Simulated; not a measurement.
Relaxed candidate structures of NbB:

A. Fm-3m (No. 225), cF8, rock salt type; a = b = c = 4.5768 Å, α = β = γ = 90.00°; B 4a (0.000, 0.000, 0.000); Nb 4b (0.500, 0.500, 0.500)

B. I4₁md (No. 109), tI8; a = 2.9645 Å, b = 2.9645 Å, c = 11.5361 Å, α = 90.00°, β = 90.00°, γ = 90.00°; Nb 4a (0.000, 0.000, 0.258); B 4a (0.000, 0.000, 0.658)

C. Cmcm (No. 63), oS8; a = 3.2766 Å, b = 8.6908 Å, c = 3.1527 Å, α = 90.00°, β = 90.00°, γ = 90.00°; Nb 4c (0.000, 0.145, 0.750); B 4c (0.000, 0.559, 0.250)

Task: Order them by energy per atom (lowest first) at the level PBEsol (plane waves to 420 eV, PAW, scalar-relativistic).

Result: C (reference, the lowest among the structures calculated here), A (+0.21 eV/atom), B (+0.94 eV/atom)

Each run could gain symmetry but not lose that of its start, so entries can be saddle points. From databases, or of a type measured for this composition: Cmcm, oS8; the others are generated cells (placed on structure types, drawn at random, substituted or restacked) that were not matched to a known phase here. Energies are at zero temperature and pressure, without zero-point motion. No spin polarisation in the result.
